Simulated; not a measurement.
AlIr:
```xyz
2
Lattice="2.9931 0.0000 0.0000 0.0000 2.9931 0.0000 0.0000 0.0000 2.9931" Properties=species:S:1:pos:R:3 pbc="T T T"
Al     0.0000     0.0000     0.0000
Ir     1.4966     1.4966     1.4966
```

Relaxed with r²SCAN.

Problem. Decompose the optical modes at the zone centre into irreducible representations, and say which are infrared and Raman allowed.

Solution. Point group m-3m: Γ_opt = T1u. Infrared: T1u. Raman: none.

Problem. Assign frequencies (DFPT, the unnamed program at the r²SCAN level (PAW)).

Solution. T1u 294 cm⁻¹.

Space group Pm-3m (CsCl type). The workflow started from a Materials Project entry (that database holds measured and hypothetical structures alike); the Crystallography Open Database copy checked does not list it. With Al and Ir taken as one species the cell has the higher symmetry Im-3m, so it may be an ordered model of a mixed-site phase. Whether it is the stable phase at ambient conditions was not checked. The cell was relaxed with r²SCAN under the symmetry of its start; of distortions, only those at the zone centre were tested. No spin polarisation was allowed. As this level gives no gap, phonon frequencies hold no LO–TO term and depend on the k-mesh and smearing (Fermi–Dirac, 0.1 eV here). Scalar-relativistic: spin–orbit coupling is off unless named, which matters more the heavier the elements.

Potentials: the later of the program's two PAW sets.
